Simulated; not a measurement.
Data:

MnO2:
```yaml
crystal:
  lattice:
    - [2.84883, 0.00000, 0.00000]
    - [-1.42441, 2.46716, 0.00000]
    - [0.00000, 0.00000, 4.51123]
  atoms:
    - { symbol: Mn, position: [0.00000, 0.00000, 0.50000] }
    - { symbol: O, position: [0.66667, 0.33333, 0.29007] }
    - { symbol: O, position: [0.33333, 0.66667, 0.70993] }
```

This is the r²SCAN+D4-relaxed structure. The run started spin-polarised and ended ferromagnetic. x, y and z are the axes in which the lattice vectors are written.

Q: All from plane-wave PAW r²SCAN+D4, unless another level is named. Predict the band gap.

A: 1.86 eV (indirect).

Q: Predict the smallest direct gap on the standard path.

A: 1.97 eV.

Q: And the conduction-band minimum?

A: at A.

Q: What about the valence-band maximum?

A: off the standard path, at k = (-0.130, 0.125, -0.479).

Space group P-3m1 (CdI2 type). The workflow started from a Materials Project entry (that database holds measured and hypothetical structures alike); the Crystallography Open Database copy checked does not list it. It is not the phase usual at ambient conditions (space group No. 136). The cell was relaxed with r²SCAN+D4 under the symmetry of its start; whether a distortion lowers the energy is not shown. The final state is ferromagnetic, chosen from 4 collinear starts compared on coarse meshes (ties went to the first, and starts can fall back to one state), not a proven ground state. Other orbital occupations within this spin state were not tried. No Hubbard U is applied.

Potentials: the later of the program's two PAW sets.
